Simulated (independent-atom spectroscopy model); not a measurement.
## Electron backscattering and penetration of NdS₂

Material: NdS₂, density 5.328 g/cm³ (from a cell in the Crystallography Open Database). Monte Carlo simulation with 6000 electron tracks, free-atom Dirac elastic cross sections and the Joy-Luo stopping power; no straggling, secondaries or channelling.

Beam tilt 0° from the normal.

```
beam (keV)  backscatter coefficient  mean exit energy / beam energy  depth holding 99 % of tracks (nm)  median deposition depth (nm)  radius holding 90 % of exits (nm)
        20                     0.36                            0.72                               1700                           520                                940
        25                     0.38                            0.73                               2500                           750                               1300
        30                     0.37                            0.72                               3400                          1000                               1900
```

Run: 1.9 s of CPU time on 1 thread of Intel(R) Xeon(R) Processor @ 2.60GHz (shared host), peak memory 0.87 GiB.
